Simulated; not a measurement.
Starting cell, SiS$_{2}$ (SiS2 type, space group Ibam):

```xyz
6
Lattice="-3.1830 5.5567 2.7963 3.1830 -5.5567 2.7963 3.1830 5.5567 -2.7963" Properties=species:S:1:pos:R:3 pbc="T T T"
S      2.0274     4.4040     2.7963
S      1.1556    -1.1527     2.7963
S      2.0274     6.7093     0.0000
S      1.1556     1.1527     0.0000
Si     0.0000     0.0000     4.1944
Si     0.0000     0.0000     1.3981
```

Two-dimensional scan of atom 1 (S, nearest neighbour Si at 2.149 Å; its periodic images, 5.6 Å or more away, move with it): u runs along (0.707, 0.707, 0.000), v along (0.000, 0.000, 1.000) (Cartesian). Cell and other atoms are fixed.

All values below come from PBE (plane waves to 420 eV, PAW, scalar-relativistic). k mesh 6×6×6 (Γ-centred), Fermi-Dirac smearing 0.05 eV. Energies are smeared free energies. Points where atoms come too close for the PAW data are left out (x in tables, blank in figures). SiS2 was relaxed with its symmetry unable to fall. This is the known chain phase of SiS2, but with its chains too far apart and its volume too large, since PBE lacks the dispersion forces that hold the chains together.

Changes of ΔE (meV/cell) from the point u = 0.000 Å, v = 0.000 Å when one coordinate moves alone (two changes are said to add if the coupling is within 5 % of the smaller one, nearly so within 20 %):

```
point                      change
-------------------------  ------
u = 0.000 Å, v = -0.540 Å  1592.0
u = 0.000 Å, v = -0.270 Å   403.3
u = -0.540 Å, v = 0.000 Å  1634.8
u = -0.270 Å, v = 0.000 Å   526.7
u = 0.270 Å, v = 0.000 Å    850.0
u = 0.540 Å, v = 0.000 Å   4159.2
u = 0.000 Å, v = 0.270 Å    403.3
u = 0.000 Å, v = 0.540 Å   1592.0
```

Question: Do the two effects add at u = 0.270 Å, v = 0.270 Å? Give the computed change.

Answer: The sum of the single changes is 850.0 + (403.3) = 1253.3; the calculation gives 1883.0, so the coupling contributes 629.7 (over 20 % of the smaller single change, not additive).

Question: Do the two effects add at u = -0.270 Å, v = 0.540 Å? Give the computed change.

Answer: The sum of the single changes is 526.7 + (1592.0) = 2118.7; the calculation gives 1198.4, so the coupling contributes -920.3 (over 20 % of the smaller single change, not additive).

Question: Do the two effects add at u = -0.540 Å, v = -0.270 Å? Give the computed change.

Answer: The sum of the single changes is 1634.8 + (403.3) = 2038.1; the calculation gives 1720.2, so the coupling contributes -317.9 (over 20 % of the smaller single change, not additive).

(A displaced cell: forces are minus the slopes of the energy, force constants its curvatures, and phonons follow from these.)
